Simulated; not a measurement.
## Two-dimensional CrSnS3, first-principles data

CrSnS₃:
```xyz
10
Lattice="6.2715 0.0000 0.0000 -3.1358 5.4313 0.0000 0.0000 0.0000 32.0000" Properties=species:S:1:pos:R:3 pbc="T T F"
Sn     0.0000     0.0000    17.3445
Sn     0.0000     0.0000    14.6555
Cr     0.0000     3.6209    16.0000
S      1.2365     2.1416    14.4900
S     -1.8993     3.2897    14.4900
S      3.7986     0.0000    14.4900
Cr     3.1358     1.8104    16.0000
S      1.8993     3.2897    17.5100
S     -1.2365     2.1416    17.5100
S      2.4729     0.0000    17.5100
```
The run is spin-polarised; directions of the spins, atom by atom: 0 0 ↑ 0 0 0 ↑ 0 0 0.
The layer is periodic in x and y and isolated along z.

Method: the unnamed program at the PBE level (PAW). Lattice and atoms are relaxed at this level; other levels are named.

**Structure**

```
Quantity                                     Value
-------------------------------------  -----------
In-plane lattice                       a = 6.272 Å
Distance between the outermost nuclei       3.02 Å
```

**Electronic structure**

```
Quantity                                                  Value
-------------------------------------------  ------------------
Band gap                                     0.22 eV (indirect)
Valence-band maximum                                       at Γ
Conduction-band minimum                                    at K
Ionisation potential (Kohn–Sham)                        5.04 eV
Electron affinity (Kohn–Sham)                           4.82 eV
Electron effective mass, in the valley at K              1.6 mₑ
Hole effective mass, in the valley at Γ                  1.7 mₑ
```

**Magnetism**

```
Property                   Value
--------------  ----------------
Magnetic order     ferromagnetic
Net moment      0.60 μB per atom
```

Space group P-31m (CrSiTe3-type). The layer was typed in or built on a layer type; whether it exists free-standing was not checked. The PBE relaxation kept the symmetry of its start; its stability against distortions is not shown here. Magnetic state: ferromagnetic, chosen from 4 collinear starts compared on coarse meshes (ties went to the first, and starts can fall back to one state), not a proven ground state. No Hubbard U is applied. Scalar-relativistic: spin–orbit coupling is off unless named, which matters more the heavier the elements.

Potentials: the later of the program's two PAW sets.
